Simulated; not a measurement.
The relaxed structure here is a generated cell of AlN: the first start was made by placing the elements on the sites of a structure type, and the end was not matched to a known phase here, so it may be hypothetical. Known forms of AlN include space group No. 186, 216.

One stationary structure of AlN. Calculation: r2SCAN (plane waves to 500 eV, PAW, scalar-relativistic).

```
CELL_PARAMETERS angstrom
      2.58581     0.00000     0.00000
      0.00000     2.58581     0.00000
      0.00000     0.00000     2.58581
ATOMIC_POSITIONS crystal
  Al 0.00000 0.00000 0.00000
  N  0.50000 0.50000 0.50000
```

Find the space group and the Wyckoff positions (tolerance 0.01 Å).

Space group Pm-3m (No. 221); a = 2.5858 Å, b = 2.5858 Å, c = 2.5858 Å, α = 90.00°, β = 90.00°, γ = 90.00°

| atom | site | symmetry | x | y | z |
|---|---|---|---|---|---|
| Al | 1a | m-3m | 0.0000 | 0.0000 | 0.0000 |
| N | 1b | m-3m | 0.5000 | 0.5000 | 0.5000 |

This is the CsCl type.

Give the shortest distances between elements (the closest pairs, up to four, under 3.6 Å).

Al–N 2.24 Å; Al–Al 2.59 Å; N–N 2.59 Å.

The volume per atom is 8.64 Å³. The density comes out as 3.94 g/cm³ and the band gap is no gap (metallic). The density of states at the Fermi level comes out as about 0.21 states/eV/atom (0.05 eV Fermi–Dirac broadening, 18×18×18 k-mesh).

No spin polarisation in the result.

The run could not lose the symmetry of its start, so the end can be a saddle point.

All atoms sit on sites fixed by symmetry, so only the cell could relax.
